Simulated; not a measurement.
An unnamed-code run. Input:

Unnamed-code input:
```yaml
crystal:
  lattice:
    - [3.6243241492, 0.0, 0.0]
    - [-1.8121620746, 3.1387567847, 0.0]
    - [0.0, 0.0, 8.303156]
  atoms:
    - { symbol: Y, position: [0.7198, 0.0, 0.6666666667] }
    - { symbol: Y, position: [0.0, 0.7198, 0.3333333333] }
    - { symbol: Y, position: [0.2802, 0.2802, 0.0] }
    - { symbol: N, position: [0.4889, 0.0, 0.1666666667] }
    - { symbol: N, position: [0.0, 0.4889, 0.8333333333] }
    - { symbol: N, position: [0.5111, 0.5111, 0.5] }
kpoints:
  mp_grid: { grid: [8, 8, 3] }
basis: { xc_grid: 2 }
hamiltonian:
  xc: pbe
  pseudopotentials: { kind: paw }
scf:
  occupations: { method: gaussian, width: 0.05 }
relax:
  f_tol: 0.02
  max_steps: 150
  cell: {}
output: { eigenvalues: true }
```

Output (shortened):

```
Relaxation: its limit of steps is 150 (relax.max_steps)
Pseudopotentials: kind: paw
Pseudopotential: Y, paw, valence charge 11
Pseudopotential: N, paw, valence charge 5
Functional definition: PBE
Crystal: 6 atoms, lattice volume = 94.456 Å³
Basis set: ecut = 420 eV, 1803 PW (Γ), exchange–correlation on 50×50×120 points (8 copies of the dense FFT grid, shifted against one another)
Bands: 30, of which v1, the nominal top of the filled ones, is band 24 counted from 1 (23 counted from 0)
Symmetry: 6 space group operations
Space group: P3221 (ITA 154), of the structure as read, at distance tolerance 4.6e-5 Å
k-points: 25 of 192 (time reversal used)
Initial wavefunctions: pseudopotential atomic-orbital guess
Eigensolver: davidson
Functional: x = pbe(κ = 0.804, μ = 0.2195149727645171), c = pbe(β = 0.06672455060314922)
all-band conjugate gradients solve this SCF's bands
SCF 1 converged in 6 iterations: F = -12703.680795 eV  dr2 = 7.26e-8
relax step   1: F+E_penalty+E_count = -12703.68079541 eV  Δ(F+E_penalty+E_count) = +0.000e0 eV  max|allowed force component| = 4.990e0 eV/Å  Δτ_max = 0.0000 Å  P = +14.718 GPa  Ω = 94.456 Å³  (6 SCF iters, dr2 threshold 1.00e-7 eV, accepted)
density extrapolation: transplant  |δρ|_rms = 4.333e-2 e/Å³  SAD shift = 1.811e-1 e/Å³
Crystal: 6 atoms, lattice volume = 94.742 Å³
Basis set: ecut = 420 eV, 1835 PW (Γ), exchange–correlation on 50×50×120 points (8 copies of the dense FFT grid, shifted against one another)
Initial density: handed on by an earlier stage of this run
Initial wavefunctions: those handed on with the density
SCF 2 converged in 6 iterations: F = -12706.454487 eV  dr2 = 8.81e-8
relax step   2: F+E_penalty+E_count = -12706.45448707 eV  Δ(F+E_penalty+E_count) = -2.774e0 eV  max|allowed force component| = 2.627e0 eV/Å  Δτ_max = 0.1953 Å  P = +0.147 GPa  Ω = 94.742 Å³  energy of the carried Pulay correction = -4.988e-4 eV  (6 SCF iters, …
density extrapolation: transplant  |δρ|_rms = 3.856e-2 e/Å³  SAD shift = 1.648e-1 e/Å³
Crystal: 6 atoms, lattice volume = 90.576 Å³
Basis set: ecut = 420 eV, 1799 PW (Γ), exchange–correlation on 50×50×120 points (8 copies of the dense FFT grid, shifted against one another)
SCF 3 converged in 6 iterations: F = -12707.687277 eV  dr2 = 9.28e-8
relax step   3: F+E_penalty+E_count = -12707.68727689 eV  Δ(F+E_penalty+E_count) = -1.233e0 eV  max|allowed force component| = 1.490e0 eV/Å  Δτ_max = 0.1949 Å  P = -0.269 GPa  Ω = 90.576 Å³  energy of the carried Pulay correction = +6.906e-3 eV  (6 SCF iters, …
density extrapolation: transplant  |δρ|_rms = 3.706e-2 e/Å³  SAD shift = 1.763e-1 e/Å³
Crystal: 6 atoms, lattice volume = 88.408 Å³
Basis set: ecut = 420 eV, 1727 PW (Γ), exchange–correlation on 50×50×120 points (8 copies of the dense FFT grid, shifted against one another)
SCF 4 converged in 6 iterations: F = -12708.218926 eV  dr2 = 1.71e-7
relax step   4: F+E_penalty+E_count = -12708.21892639 eV  Δ(F+E_penalty+E_count) = -5.316e-1 eV  max|allowed force component| = 2.898e-1 eV/Å  Δτ_max = 0.2000 Å  P = +0.561 GPa  Ω = 88.408 Å³  energy of the carried Pulay correction = +1.089e-2 eV  (6 SCF …
density extrapolation: transplant  |δρ|_rms = 3.649e-2 e/Å³  SAD shift = 5.279e-2 e/Å³
Crystal: 6 atoms, lattice volume = 88.692 Å³
Basis set: ecut = 420 eV, 1739 PW (Γ), exchange–correlation on 50×50×120 points (8 copies of the dense FFT grid, shifted against one another)
SCF 5 converged in 6 iterations: F = -12708.244124 eV  dr2 = 1.75e-8
relax step   5: F+E_penalty+E_count = -12708.24412363 eV  Δ(F+E_penalty+E_count) = -2.520e-2 eV  max|allowed force component| = 1.979e-3 eV/Å  Δτ_max = 0.0538 Å  P = -0.100 GPa  Ω = 88.692 Å³  energy of the carried Pulay correction = +1.037e-2 eV  (6 SCF …
density extrapolation: transplant  |δρ|_rms = 3.638e-2 e/Å³  SAD shift = 2.485e-3 e/Å³
Crystal: 6 atoms, lattice volume = 88.640 Å³
SCF 6 converged in 4 iterations: F = -12708.245285 eV  dr2 = 8.64e-8
relax step   6: F+E_penalty+E_count = -12708.24528475 eV  Δ(F+E_penalty+E_count) = -1.161e-3 eV  max|allowed force component| = 5.374e-4 eV/Å  Δτ_max = 0.0004 Å  P = -0.001 GPa  Ω = 88.640 Å³  energy of the carried Pulay correction = +1.046e-2 eV  (4 SCF …
Crystal: 6 atoms, lattice volume = 88.640 Å³
Basis set: ecut = 420 eV, 1739 PW (Γ), exchange–correlation on 48×48×120 points (8 copies of the dense FFT grid, shifted against one another)
Initial wavefunctions: pseudopotential atomic-orbital guess (no wavefunctions were taken with the density)
SCF 7 converged in 5 iterations: F = -12708.239961 eV  dr2 = 4.01e-11
relax step   7: F+E_penalty+E_count = -12708.23996064 eV  Δ(F+E_penalty+E_count) = +5.324e-3 eV  max|allowed force component| = 5.475e-4 eV/Å  Δτ_max = 0.0000 Å  P = -0.132 GPa  Ω = 88.640 Å³  stress off target by 1.84e-1 GPa  SCF on the basis re-selected at …
density extrapolation: transplant  |δρ|_rms = 3.641e-2 e/Å³  SAD shift = 6.358e-4 e/Å³
Crystal: 6 atoms, lattice volume = 88.570 Å³
SCF 8 converged in 4 iterations: F = -12708.240131 eV  dr2 = 8.32e-9
relax step   8: F+E_penalty+E_count = -12708.24013075 eV  Δ(F+E_penalty+E_count) = -1.701e-4 eV  max|allowed force component| = 7.423e-6 eV/Å  Δτ_max = 0.0001 Å  P = -0.005 GPa  Ω = 88.570 Å³  energy of the carried Pulay correction = +1.225e-4 eV  (4 SCF …
Crystal: 6 atoms, lattice volume = 88.570 Å³
SCF 9 converged in 4 iterations: F = -12708.240050 eV  dr2 = 2.69e-11
relax step   9: F+E_penalty+E_count = -12708.24004975 eV  Δ(F+E_penalty+E_count) = +8.100e-5 eV  max|allowed force component| = 7.773e-6 eV/Å  Δτ_max = 0.0000 Å  P = -0.006 GPa  Ω = 88.570 Å³  stress off target by 7.28e-3 GPa  SCF on the basis re-selected at …
SCF converged after 4 iterations
Stability not checked: this state was not tested for a lower state beside it, because too few of the mixer's solves of this state at the end of the SCF gave a …
Free energy (F): -12708.240050 eV
Harris-Foulkes:  -12708.240050 eV  (|F-HF|=3.64e-11)
Internal energy: -12708.240039 eV  (E = F + TS)
E sigma→0 (E₀):  -12708.240044 eV
Entropy (-TS):   -0.000011 eV (-0.002 meV/atom)
Fermi energy:    11.929520 eV
--- Per-component energies (eV) ---
  E_band       = -157.647345
  E_kinetic    = 1310.488710
  E_local      = -1828.098593  (includes V_loc(G=0)·N_el)
  E_nonlocal   = 284.108250
  E_hartree    = 562.865882
  E_xc         = -706.619967
  E_vxc        = -834.779743  (∫ρ·V_xc dr)
  E_paw        = -8856.255769  (= ΣΔE_a)
  E_vpaw       = -215.098035  (= ΣTr[D̂ρ^β])
  E_aug_tail   = 0.000288  (compensation charges beyond the density's cutoff)
  E_ewald      = -3474.728838
  E_smearing   = -0.000011  (= −TS)
  E_closure    =  0.000000  (closes the sum)
  Σ components = -12708.240050   (vs F -12708.240050, Δ=0.00e0)
--- Forces (eV/Å), atoms counted from 1 ---
  atom   1  Y      0.00000759     0.00000000     0.00000000
  atom   2  Y     -0.00000380     0.00000658     0.00000000
  atom   3  Y     -0.00000380    -0.00000658     0.00000000
  atom   4  N      0.00000777     0.00000000     0.00000000
  atom   5  N     -0.00000389     0.00000673     0.00000000
  atom   6  N     -0.00000389    -0.00000673     0.00000000
  max |Σ_I F_I| component: 0.0 eV/Å
--- Stress (GPa, compression-positive) ---
       -0.007282       0.000000       0.000000
        0.000000      -0.007282       0.000000
        0.000000       0.000000      -0.003499
  P = ⅓ Tr σ = -0.0060 GPa (-0.060 kbar)
  The stress holds the Pulay correction. Without it, at fixed plane waves, as pw.x and ABINIT print it: P = -0.2868 GPa
  The stress includes an estimate of the error left by incomplete SCF convergence (largest component 0.0000 GPa).
--- Band table (eV; the first three rows and the last of 25) ---
  k-point 0: bands = ["-29.0187", "-28.9332", "-28.9332", "-9.5210", "-9.5210", "-8.7419", "-8.7419", "-8.7419", "-8.7419", "-8.6809", "-8.6808", "-8.6808", "-1.0380", "0.2333", "0.2333", "8.5651", "8.5651", "10.0052", "10.0052", "10.0052", "10.0052", …
  k-point 1: bands = ["-29.0055", "-28.9718", "-28.9077", "-9.7365", "-9.1671", "-8.8256", "-8.7595", "-8.7595", "-8.7147", "-8.7147", "-8.6904", "-8.6904", "-0.8340", "-0.3309", "0.6086", "7.8812", "9.6499", "9.6499", "9.7420", "10.6569", "10.6569", …
  k-point 2: bands = ["-29.0039", "-28.9244", "-28.9239", "-9.4900", "-9.4890", "-8.8664", "-8.8327", "-8.8009", "-8.7971", "-8.7327", "-8.7017", "-8.6912", "-0.8128", "0.1511", "0.2098", "8.5969", "8.6789", "9.8607", "10.0151", "10.3150", "10.3354", …
  k-point 24: bands = ["-28.8856", "-28.8772", "-28.8727", "-9.5642", "-9.4039", "-9.4008", "-9.1805", "-9.1764", "-9.0414", "-8.9553", "-8.9243", "-8.8407", "-0.1219", "0.0092", "0.2308", "8.6762", "9.2034", "9.5513", "9.9653", "10.0279", "10.1091", …
  band table: 30 of 30 bands, residual norms ≤ 1.0e-3 eV
--- Relaxed structure (7 steps of the walk, 7 accepted, 2 SCFs on fresh bases) ---
  F+E_penalty+E_count = -12708.24004975 eV   max|allowed force component| = 7.773e-6 eV/Å   (the final SCF, on the basis selected at the relaxed cell)
to start a new deck from the relaxed geometry:
  cell:  # Å, volume = 88.5704 Å³
    - [3.469417473066213, 5.732698615852955e-18, -2.6079102244035827e-18]
    - [-1.7347087365331064, 3.004603668008954, -4.325846193045609e-18]
    - [-5.974599549047763e-18, -1.489287692309013e-17, 8.496596676442557]
  atoms:
    - { symbol: Y, position: [0.6666662989965129, 0.0, 0.6666666666666665] }
    - { symbol: Y, position: [5.691129079961812e-17, 0.666666298996513, 0.3333333333333333] }
    - { symbol: Y, position: [0.3333337010034869, 0.33333370100348686, 1.2720552369017058e-18] }
    - { symbol: N, position: [0.6666663585953206, 0.0, 0.16666666666666663] }
    - { symbol: N, position: [3.500348920900746e-18, 0.6666663585953206, 0.8333333333333334] }
    - { symbol: N, position: [0.33333364140467925, 0.3333336414046792, 0.49999999999999994] }
```

Cost: about 40 core-seconds (a rough figure) on shared cores.

The start is a hypothetical cinnabar-type cell of YN (space group P3221). The PBE relaxation took it to rock salt (Fm-3m), so the symmetry rose on the way. No spin polarisation was allowed. Spin–orbit coupling is left out wherever it is not named.

Potentials: the later of the program's two PAW sets.

The unnamed code is a plane-wave DFT program.
